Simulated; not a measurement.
Input and command of a calculation (plane waves; scalar-relativistic PAW potentials unless the input names others):

```yaml
crystal:
  lattice:
    - [-2.12521636, 2.12521636, 5.4672052194]
    - [2.12521636, -2.12521636, 5.4672052194]
    - [2.12521636, 2.12521636, -5.4672052194]
  atoms:
    - { symbol: Zn, position: [0.0, 0.0, 0.0] }
    - { symbol: Hg, position: [0.75, 0.25, 0.5] }
    - { symbol: Hg, position: [0.25, 0.75, 0.5] }
    - { symbol: Hg, position: [0.5, 0.5, 0.0] }
basis:
  ecutwfc: "40 Ry/bohr"
kpoints:
  mp_grid: { grid: [14, 14, 14] }
hamiltonian:
  xc: pbe
scf:
  occupations: { method: gaussian, width: 0.1 }
  max_iter: 60
output:
  forces: true
  eigenvalues: true
  stress: true
```

```bash
dft run input.yaml --threads 1 --pin off --max-ram 2560MiB --backend cpu --events-out ev --progress --plain --runs-dir out
```

Will this input run?

The program refuses it, because of a cutoff in the wrong unit (basis.ecutwfc: 420 → "40 Ry/bohr"). With the sound run's settings it is accepted.

Abridged log:
```
Error: YAML parse error: error: line 12 column 12: unknown unit factor `Ry/bohr`
  --> <input>:12:12
   |
10 |     - { symbol: Hg, position: [0.5, 0.5, 0.0] }
11 | basis:
12 |   ecutwfc: "40 Ry/bohr"
   |            ^ unknown unit factor `Ry/bohr`
13 | kpoints:
14 |   mp_grid: { grid: [14, 14, 14] }
   |
```